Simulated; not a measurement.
ZnS:
```yaml
crystal:
  lattice:
    - [0.00000, 2.53897, 2.53897]
    - [2.53897, 0.00000, 2.53897]
    - [2.53897, 2.53897, 0.00000]
  atoms:
    - { symbol: Zn, position: [0.00000, 0.00000, 0.00000] }
    - { symbol: S, position: [0.50000, 0.50000, 0.50000] }
```

Relaxed with HSE06. Special points in fractions of this cell's reciprocal vectors: Γ (0.000, 0.000, 0.000); X (0.500, 0.000, 0.500); U (0.625, 0.250, 0.625); K (0.375, 0.375, 0.750); L (0.500, 0.500, 0.500); W (0.500, 0.250, 0.750).

### Question
List the band energies nearest the valence-band maximum at these points for HSE06 in a plane-wave PAW code.

### Answer
In eV from the valence-band maximum; about four levels below and three above (degenerate sets whole), none deeper than 8.9 eV; … stands for higher levels left out; points with the same levels are listed once.

| k | below | above |
|---|---|---|
| Γ | -8.10 -8.10 -8.10 -0.57 -0.57 -0.57 | 3.10 … |
| X | -7.39 -5.68 -2.68 -2.68 | 0.72 6.28 … |
| U | -7.64 -4.92 -4.60 -1.86 | 2.83 8.05 … |
| L | -7.96 -7.96 -6.30 -0.15 -0.15 | 4.86 … |
| W | -7.54 -4.33 -4.33 -3.72 | 4.65 8.12 … |

Space group Fm-3m (rock salt). This is a known high-pressure phase of the composition, computed here at zero pressure and temperature. The HSE06 relaxation kept the symmetry of its start; whether a distortion lowers the energy is not shown. The hybrid was solved on a coarse mesh, the path and, where they were found, the r²SCAN edge points; its band edges are the extreme levels among these.

Potentials: the later of the program's two PAW sets.
